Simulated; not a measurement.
**How much do the gradients of BaZnSbF depend on the method?**

Cell: an entry of the Crystallography Open Database (COD), ions relaxed with PBE at fixed cell.

```cif
data_BaZnSbF
_symmetry_space_group_name_H-M 'P4/nmm:1'
_symmetry_Int_Tables_number 129
_cell_length_a 4.4383
_cell_length_b 4.4383
_cell_length_c 9.7789
_cell_angle_alpha 90.000
_cell_angle_beta 90.000
_cell_angle_gamma 90.000
loop_
_atom_site_label
_atom_site_type_symbol
_atom_site_symmetry_multiplicity
_atom_site_Wyckoff_symbol
_atom_site_fract_x
_atom_site_fract_y
_atom_site_fract_z
Ba Ba 2 c 0.0000 0.5000 0.3493
Zn Zn 2 a 0.5000 0.5000 0.0000
Sb Sb 2 c 0.5000 0.0000 0.1676
F F 2 b 0.5000 0.5000 0.5000
```

One atom of each set is listed.

First run. All values are calculated (DFT, PBE, plane waves and PAW, scalar-relativistic, 420 eV cutoff, Γ-centred 8×8×4 k-points, Fermi–Dirac smearing 0.05 eV), not measured.

```tsv
site	V_zz (10²¹ V/m²)	η
Ba	3.28	0.00
Zn	-1.28	0.00
Sb	-3.24	0.00
F	0.19	0.00
```

Second run. The same atoms and settings, except that the functional is r2SCAN and the cutoff is 500 eV.

Task: What does the second run give?

Result: 

| site | V_zz | η | change of V_zz |
| --- | --- | --- | --- |
| Ba | 3.72 | 0.00 | +0.44 |
| Zn | -1.33 | 0.00 | -0.05 |
| Sb | -2.97 | 0.00 | +0.27 |
| F | 0.14 | 0.00 | -0.05 |

The largest change of V_zz is on Ba, from 3.28 to 3.72. In per cent, |V_zz| changes by +13 on Ba, -8 on Sb (all sites that start above 2).

With no gap above 0.1 eV, as in a metal, the gradients can converge slowly in k. Without spin–orbit coupling (the program notes it for Ba and Sb) the gradients can shift by some per cent, and by up to a factor of two, as the program warns.
For the first run: With these PAW files V_zz is typically within 2 to 3 % of all-electron values, but misses above 10 % occur on Sb.
For the second run: With these PAW files V_zz is typically within 2 to 3 % of all-electron values, but misses above 10 % occur on Sb, Zn.

Of two timed runs behind this (inputs of 8 atoms), the shorter needed 1.9 min of wall time and the longer 2.3 min, on one thread of Arm Neoverse V1. Launch command: `dft run input.yaml --threads 1 --pin off --max-ram 3072MiB --backend cpu --events-out ev --progress --plain --runs-dir out`. The hosts were shared, so the times are rough. The program was a development build.
